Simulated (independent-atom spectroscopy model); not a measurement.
**Ion backscattering of Ba₄B₂N₄O**

Material: Ba₄B₂N₄O, density 4.9 g/cm³ (from a DFT-relaxed cell). Calculated for a thin film: kinematic factor at the mean atomic weight, Rutherford cross section in the laboratory frame with L'Ecuyer screening, area = atoms × cross section. Energy loss, isotope splitting and nuclear resonances are left out, resolution is ideal, and atoms about as light as the ion give no peak.

Input settings:

```yaml
task: "rbs"
elements: ["Ba", "B", "N", "O"]
counts: [4, 2, 4, 1]
density: 4.9   # g/cm^3
ion: "He"
ion_energy: 2.0   # MeV
scattering_angle: 120   # deg
```

Conditions: 2 MeV ⁴He ions, scattering angle 120°.

```
energy (keV)  assignment  relative intensity  kinematic factor  cross section (b/sr)
         619           B                0.34            0.3093                0.0486
         825           N                 1.4            0.4127                 0.102
         927           O                0.48            0.4635                 0.137
        1832          Ba               100.0            0.9162                  7.14
```

**Question.** How do the shares of the listed intensity compare with the atomic fractions?

**Answer.** Ba: 97.8 % of the intensity, 36.4 % of the atoms; N: 1.4 % of the intensity, 36.4 % of the atoms; O: 0.5 % of the intensity, 9.1 % of the atoms; B: 0.3 % of the intensity, 18.2 % of the atoms. The Rutherford cross section grows roughly as Z².
